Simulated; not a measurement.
# Relaxing ScSi2

These are results of DFT PBEsol, scalar-relativistic, plane waves, PAW, not measurements. Run with 420 eV cutoff, 12×12×12 k-mesh, Gaussian smearing of 0.10 eV, no spin polarisation.

What was changed in YSi2: Y → Sc on all its sites, cell and atoms relaxed.

Command:

```bash
dft run input.yaml --threads 1 --pin off --max-ram 2560MiB --backend cpu --events-out ev --progress --plain --runs-dir out
```

Input:

```yaml
crystal:
  lattice:
    - [3.9284680627, 0.0, 0.0]
    - [-1.9642340313, 3.4021531403, 0.0]
    - [0.0, 0.0, 3.7736350124]
  atoms:
    - { symbol: Sc, position: [0.0, 0.0, 0.0] }
    - { symbol: Si, position: [0.3333333333, 0.6666666667, 0.5] }
    - { symbol: Si, position: [0.6666666667, 0.3333333333, 0.5] }
basis:
  ecutwfc: 420
kpoints:
  mp_grid: { grid: [12, 12, 12] }
hamiltonian:
  xc: pbesol
scf:
  occupations: { method: gaussian, width: 0.1 }
output:
  forces: true
  stress: true
  eigenvalues: true
  write_density: true
  write_potential: true
  elf: true
  volumetric_format: npy
relax:
  adjacent_minimum: "off"
  f_tol: 0.01
  max_steps: 60
  cell: { stress_tol: 0.1 }
```

F is the free energy. Steps run on the plane waves of an earlier cell, but the last one, and at times one on the way, on a freshly chosen basis, so a repeated geometry can differ a little in energy.

Steps:

| step | F − F(1) (eV) | largest force component (eV/Å) | V (Å³/atom) | P (GPa) |
| --- | --- | --- | --- | --- |
| 1 | 0.0000 | 0.000 | 16.812 | -0.30 |
| 2 | -0.0557 | 0.000 | 16.221 | 2.05 |
| 3 | -0.0680 | 0.000 | 16.383 | 0.43 |
| 4 | -0.0683 | 0.000 | 16.442 | 0.00 |
| 5 | -0.0683 | 0.000 | 16.442 | 0.00 |

Relaxed structure:

```
CELL_PARAMETERS angstrom
4.00760 0.00000 0.00000
-2.00380 3.47068 0.00000
0.00000 0.00000 3.54633
ATOMIC_POSITIONS crystal
Sc 0.00000 0.00000 0.00000
Si 0.33333 0.66667 0.50000
Si 0.66667 0.33333 0.50000
```

It takes space group P6/mmm (No. 191, hexagonal). Conventional cell: a = 4.008 Å, b = 4.008 Å, c = 3.546 Å, α = 90.00°, β = 90.00°, γ = 120.00°. Around Sc (site symmetry 6/mmm) lie 12 Si at 2.92 Å. Around Si (site symmetry -6m2) lie 3 Si at 2.31 Å.

The run converged. Time: 31 s on 1 thread of Arm Neoverse V1, on a shared host, peak memory 0.39 GiB.